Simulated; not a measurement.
AlB2 (space group P6/mmm)

```xyz
3
Lattice="3.0077 0.0000 0.0000 -1.5039 2.6047 0.0000 0.0000 0.0000 3.2893" Properties=species:S:1:pos:R:3 pbc="T T T"
Al     0.0000     0.0000     0.0000
B      1.5039     0.8682     1.6447
B      0.0000     1.7365     1.6447
```

Two coordinates are scanned: the volume, and the ratio of the stretch along z (the conventional c axis) to the stretch across it. Atoms keep their fractional coordinates.

The numbers are results of PBE (plane waves to 420 eV, PAW, scalar-relativistic), not measurements. k mesh 18×18×14 (Γ-centred), Fermi-Dirac smearing 0.05 eV. Stress and pressure are positive under compression. With partly filled bands, the response to shear is sensitive to the k mesh, so small differences along c/a are uncertain. AlB2 was relaxed with its symmetry unable to fall. The PAW data are the program's earlier set.

At one point of the scan the stress tensor (GPa) is:

```
   11.3      0.0      0.0
    0.0     11.3      0.0
    0.0      0.0    -11.7
```

**Question.** Which point is it?
A. V/V₀ = 1.080, (c/a)/(c/a)₀ = 1.080
B. V/V₀ = 0.947, (c/a)/(c/a)₀ = 1.000
C. V/V₀ = 1.000, (c/a)/(c/a)₀ = 1.027
D. V/V₀ = 1.000, (c/a)/(c/a)₀ = 1.053

**Answer.** D, V/V₀ = 1.000, (c/a)/(c/a)₀ = 1.053

(A scan under strain: stresses follow from slopes of the energy per volume, elastic moduli from its curvatures.)
